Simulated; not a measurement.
AlIr (CsCl type, Pm-3m) at seven volumes, LDA (plane waves, PAW), scaled uniformly. One row is withheld.

```tsv
V (Å³/atom)	P (GPa)
11.912	30.27
12.305	18.47
12.697	8.47
13.090	0.00
13.483	?
13.875	-13.24
14.268	-18.35
```

Q: Fit the shown pressures and predict the withheld one.

A: P = (3/2)B₀(x^(7/2) − x^(5/2))[1 + (3/4)(B′ − 4)(x − 1)] with x = (V₀/V)^(2/3). Least squares on the six rows gives V₀ = 13.090 Å³/atom, B₀ = 259 GPa, B′ = 4.53. At V = 13.483, x = 0.9805 and P = -7.17 GPa. The run itself gave -7.17 GPa.

The first step of the workflow began from a Materials Project structure, measured or hypothetical; the Crystallography Open Database copy checked does not list it. Its standing as an ambient phase is unchecked. Symmetry was held in the LDA relaxation; of distortions, only those at the zone centre were tested. The run is not spin-polarised. Spin–orbit coupling is left out wherever it is not named.

Potentials: the later of the program's two PAW sets.
